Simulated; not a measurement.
Input:

Input:
```yaml
crystal:
  lattice:
    - [-1.6277419145, 1.6277419145, 1.6277419145]
    - [1.6277419145, -1.6277419145, 1.6277419145]
    - [1.6277419145, 1.6277419145, -1.6277419145]
  atoms:
    - { symbol: Ta, position: [0.0, 0.0, 0.0] }
kpoints:
  mp_grid: { grid: [18, 18, 18] }
basis: { xc_grid: 2 }
hamiltonian:
  xc: lda
  pseudopotentials: { paw: { folder: ./paw }, kind: paw }
scf:
  occupations: { method: gaussian, width: 0.1 }
relax:
  f_tol: 0.01
  max_steps: 60
  cell: { stress_tol: 0.015 }
output: { eigenvalues: true }
```

Output (shortened):

```
Pseudopotential: Ta, paw, valence charge 13
Functional definition: SPW92
Crystal: 1 atoms, lattice volume = 17.251 Å³
Basis set: ecut = 420 eV, 321 PW (Γ), exchange–correlation on 40×40×40 points (8 copies of the dense FFT grid, shifted against one another)
Bands: 11, of which v1, the nominal top of the filled ones, is band 7 counted from 1 (6 counted from 0)
Symmetry: 48 space group operations
Space group: Im-3m (ITA 229), of the structure as read, at distance tolerance 2.6e-5 Å
k-points: 195 of 5832
SCF iter   1: F=—  HF=-9683.472792 eV  |F-HF|=—  |Δ(HF+E_count)|=         —  Δρ=3.85e-2  dr2=2.54e-1  ethr=3.10e-3  ⟨swp⟩=5.0  Hψ=11061  notcnv=0
preconditioner: auto → none
SCF iter   2: F=—  HF=-9683.370288 eV  |F-HF|=—  |Δ(HF+E_count)|=   1.03e-1  Δρ=1.38e-2  dr2=1.69e-2  ethr=1.95e-3  ⟨swp⟩=2.6  Hψ=4952  notcnv=0  defer=61
SCF iter   3: F=—  HF=-9683.366897 eV  |F-HF|=—  |Δ(HF+E_count)|=   3.39e-3  Δρ=3.94e-3  dr2=8.61e-4  ethr=1.30e-4  ⟨swp⟩=2.2  Hψ=2613  notcnv=0  defer=61
SCF iter   4: F=—  HF=-9683.366904 eV  |F-HF|=—  |Δ(HF+E_count)|=   7.85e-6  Δρ=1.12e-4  dr2=4.60e-7  ethr=6.62e-6  ⟨swp⟩=1.0  Hψ=2084  notcnv=0  defer=61
SCF iter   5: F=—  HF=-9683.366905 eV  |F-HF|=—  |Δ(HF+E_count)|=   8.52e-7  Δρ=1.65e-5  dr2=8.69e-9  ethr=7.69e-10  ⟨swp⟩=7.1  Hψ=10735  notcnv=0
SCF iter   6: F=-9683.366905 eV  HF=-9683.366905 eV  |F-HF|=2.18e-11  |Δ(HF+E_count)|=   2.03e-9  Δρ=9.60e-7  dr2=3.80e-11  ethr=6.68e-11  ⟨swp⟩=1.2  Hψ=6332  notcnv=0
SCF 1 converged in 6 iterations: F = -9683.366905 eV  dr2 = 3.80e-11
relax step   1: F+E_penalty+E_count = -9683.36690526 eV  Δ(F+E_penalty+E_count) = +0.000e0 eV  max|allowed force component| = 0.000e0 eV/Å  Δτ_max = 0.0000 Å  P = -0.569 GPa  Ω = 17.251 Å³  (6 SCF iters, dr2 threshold 1.00e-7 eV, accepted)
Crystal: 1 atoms, lattice volume = 17.088 Å³
iter 1 solved again at ethr=1.16e-8 eV; its pass at ethr=3.10e-3 eV (dr2=1.51e-6 eV) is discarded
SCF iter   1: F=—  HF=-9683.366425 eV  |F-HF|=—  |Δ(HF+E_count)|=         —  Δρ=1.65e-4  dr2=1.51e-6  ethr=1.16e-8  ⟨swp⟩=3.3  Hψ=15569  notcnv=0
preconditioner: auto → none
SCF iter   2: F=—  HF=-9683.366423 eV  |F-HF|=—  |Δ(HF+E_count)|=   1.96e-6  Δρ=7.28e-5  dr2=2.05e-7  ethr=1.16e-8  ⟨swp⟩=1.9  Hψ=2532  notcnv=0
SCF iter   3: F=-9683.366423 eV  HF=-9683.366423 eV  |F-HF|=4.38e-9  |Δ(HF+E_count)|=   4.80e-7  Δρ=7.09e-6  dr2=4.09e-9  ethr=7.69e-10  ⟨swp⟩=4.9  Hψ=8476  notcnv=0
SCF 2 converged in 3 iterations: F = -9683.366423 eV  dr2 = 4.09e-9
relax step   2: F+E_penalty+E_count = -9683.36642290 eV  Δ(F+E_penalty+E_count) = +4.824e-4 eV  max|allowed force component| = 0.000e0 eV/Å  Δτ_max = 0.0000 Å  P = +1.567 GPa  Ω = 17.088 Å³  energy of the carried Pulay correction = +1.838e-5 eV  (3 SCF iters, …
Crystal: 1 atoms, lattice volume = 17.207 Å³
iter 1 solved again at ethr=6.27e-9 eV; its pass at ethr=3.10e-3 eV (dr2=8.15e-7 eV) is discarded
SCF iter   1: F=—  HF=-9683.366990 eV  |F-HF|=—  |Δ(HF+E_count)|=         —  Δρ=1.19e-4  dr2=7.76e-7  ethr=6.27e-9  ⟨swp⟩=3.4  Hψ=15549  notcnv=0
preconditioner: auto → none
SCF iter   2: F=—  HF=-9683.366989 eV  |F-HF|=—  |Δ(HF+E_count)|=   9.81e-7  Δρ=5.23e-5  dr2=1.09e-7  ethr=5.97e-9  ⟨swp⟩=2.0  Hψ=2526  notcnv=0
SCF iter   3: F=—  HF=-9683.366989 eV  |F-HF|=—  |Δ(HF+E_count)|=   2.42e-7  Δρ=4.79e-6  dr2=1.91e-9  ethr=8.38e-10  ⟨swp⟩=2.1  Hψ=3328  notcnv=0
SCF iter   4: F=—  HF=-9683.366989 eV  |F-HF|=—  |Δ(HF+E_count)|=   1.48e-9  Δρ=1.07e-6  dr2=8.96e-11  ethr=1.47e-11  ⟨swp⟩=2.0  Hψ=3026  notcnv=0
SCF iter   5: F=-9683.366989 eV  HF=-9683.366989 eV  |F-HF|=5.46e-12  |Δ(HF+E_count)|=  2.36e-11  Δρ=3.72e-8  dr2=8.67e-14  ethr=1.00e-12  ⟨swp⟩=3.5  Hψ=8646  notcnv=0
SCF 3 converged in 5 iterations: F = -9683.366989 eV  dr2 = 8.67e-14
relax step   3: F+E_penalty+E_count = -9683.36698910 eV  Δ(F+E_penalty+E_count) = -8.384e-5 eV  max|allowed force component| = 0.000e0 eV/Å  Δτ_max = 0.0000 Å  P = -0.006 GPa  Ω = 17.207 Å³  energy of the carried Pulay correction = +4.914e-6 eV  (5 SCF iters, accepted)
Crystal: 1 atoms, lattice volume = 17.207 Å³
iter 1 solved again at ethr=9.71e-9 eV; its pass at ethr=3.10e-3 eV (dr2=1.26e-6 eV) is discarded
SCF iter   1: F=—  HF=-9683.366985 eV  |F-HF|=—  |Δ(HF+E_count)|=         —  Δρ=2.65e-6  dr2=1.48e-10  ethr=9.71e-9  ⟨swp⟩=3.0  Hψ=17810  notcnv=0
preconditioner: auto → none
SCF iter   2: F=—  HF=-9683.366985 eV  |F-HF|=—  |Δ(HF+E_count)|=  6.73e-10  Δρ=1.29e-6  dr2=3.32e-11  ethr=1.14e-12  ⟨swp⟩=2.5  Hψ=3542  notcnv=0
SCF iter   3: F=-9683.366985 eV  HF=-9683.366985 eV  |F-HF|=1.82e-12  |Δ(HF+E_count)|=  3.64e-12  Δρ=5.29e-8  dr2=7.70e-14  ethr=1.00e-12  ⟨swp⟩=3.9  Hψ=8072  notcnv=0
SCF 4 converged in 3 iterations: F = -9683.366985 eV  dr2 = 7.70e-14
relax step   4: F+E_penalty+E_count = -9683.36698484 eV  Δ(F+E_penalty+E_count) = +4.261e-6 eV  max|allowed force component| = 0.000e0 eV/Å  Δτ_max = 0.0000 Å  P = -0.006 GPa  Ω = 17.207 Å³  stress off target by 6.21e-3 GPa  SCF on the basis re-selected at …
basis re-selected at this cell: Δ(F+E_penalty+E_count) = +4.261e-6 eV, ΔP =  0.000 GPa vs the last step
SCF converged after 3 iterations
Stability not checked: this state was not tested for a lower state beside it, because too few of the mixer's solves of this state at the end of the SCF gave a …
Free energy (F): -9683.366985 eV
Harris-Foulkes:  -9683.366985 eV  (|F-HF|=1.82e-12)
Internal energy: -9683.361289 eV  (E = F + TS)
E sigma→0 (E₀):  -9683.364137 eV
Entropy (-TS):   -0.005696 eV (-5.696 meV/atom)
Fermi energy:    19.128861 eV
--- Per-component energies (eV) ---
  E_band       = -96.329819
  E_kinetic    = 395.859311
  E_local      = -526.791093  (includes V_loc(G=0)·N_el)
  E_nonlocal   = -5.837996
  E_hartree    = 191.543158
  E_xc         = -319.279203
  E_vxc        = -235.032627  (∫ρ·V_xc dr)
  E_paw        = -8057.759312  (= ΣΔE_a)
  E_vpaw       = -107.613834  (= ΣTr[D̂ρ^β])
  E_aug_tail   = 0.000100  (compensation charges beyond the density's cutoff)
  E_ewald      = -1361.355251
  E_core_change = 0.258997  (= ΣΔE_core)
  E_smearing   = -0.005696  (= −TS)
  E_closure    = 0.000000  (closes the sum)
  Σ components = -9683.366985   (vs F -9683.366985, Δ=0.00e0)
  [band-id]    e_kinetic+e_local+e_nonlocal+2·e_hartree+e_vxc+e_vpaw+e_augmentation_tail = -96.329823   (vs E_band -96.329819, Δ=-3.55e-6)
--- Forces (eV/Å), atoms counted from 1 ---
  atom   1  Ta     0.00000000     0.00000000     0.00000000
  max |Σ_I F_I| component: 0.0 eV/Å
--- Stress (GPa, compression-positive) ---
       -0.006208       0.000000       0.000000
        0.000000      -0.006208       0.000000
        0.000000       0.000000      -0.006208
  P = ⅓ Tr σ = -0.0062 GPa (-0.062 kbar)
--- Band table (eV; the first three rows and the last of 195) ---
  k-point 0: bands = ["-47.8320", "-13.6795", "-13.6795", "-13.6795", "11.0847", "19.8088", "19.8088", "19.8088", "23.2323", "23.2323", "33.9947"]
  k-point 1: bands = ["-47.8278", "-13.7250", "-13.6933", "-13.6798", "11.2315", "19.7129", "19.7831", "19.9526", "23.0707", "23.2316", "34.1294"]
  k-point 2: bands = ["-47.8155", "-13.8546", "-13.7330", "-13.6806", "11.6555", "19.4493", "19.6735", "20.3795", "22.7361", "23.2382", "34.4758"]
  k-point 194: bands = ["-47.5845", "-14.6324", "-14.6324", "-14.6324", "15.0441", "15.0441", "26.3076", "26.3076", "26.3076", "28.2144", "28.2144"]
--- Relaxed structure (3 steps of the walk, 2 accepted, 1 SCFs on fresh bases) ---
  F+E_penalty+E_count = -9683.36698484 eV   max|allowed force component| = 0.000e0 eV/Å   (the final SCF, on the basis selected at the relaxed cell)
  cell:  # Å, volume = 17.2072 Å³
    - [-1.6263610243718805, 1.6263610243718805, 1.6263610243718805]
    - [1.6263610243718805, -1.6263610243718805, 1.6263610243718805]
    - [1.6263610243718805, 1.6263610243718805, -1.6263610243718805]
  atoms:
    - { symbol: Ta, position: [0.0, 0.0, 0.0] }
```

Cost: very roughly 11 core-seconds on shared cores.

The cell was relaxed with LDA under the symmetry of its start. The run is not spin-polarised. Spin–orbit coupling is left out wherever it is not named.

Potentials: the earlier of the program's two PAW sets. The files were generated under PBE; for other functionals the program regenerates the frozen cores, and for LDA and PBEsol the local potential too.

The program is a plane-wave DFT code.
